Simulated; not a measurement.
HfC (rock salt, space group No. 225) at seven volumes, LDA (plane waves, PAW), scaled uniformly. One row is withheld.

```csv
V (Å³/atom),P (GPa)
10.874,29.72
11.232,18.28
11.591,8.45
11.949,0.00
12.308,-7.28
12.666,-13.55
13.025,?
```

Question: Fit the shown pressures and predict the withheld one.

Answer: Third-order Birch–Murnaghan: P = (3/2)B₀(x^(7/2) − x^(5/2))[1 + (3/4)(B′ − 4)(x − 1)] with x = (V₀/V)^(2/3). Least squares on the six rows gives V₀ = 11.949 Å³/atom, B₀ = 261.1 GPa, B′ = 3.99. At V = 13.025, x = 0.9441 and P = -18.96 GPa. The run itself gave -18.96 GPa.

Space group Fm-3m (rock salt). The LDA relaxation kept the symmetry of its start. No spin polarisation was allowed. Spin–orbit coupling is left out wherever it is not named.

Potentials: the earlier of the program's two PAW sets. The files were generated under PBE; for other functionals the program regenerates the frozen cores, and for LDA and PBEsol the local potential too.
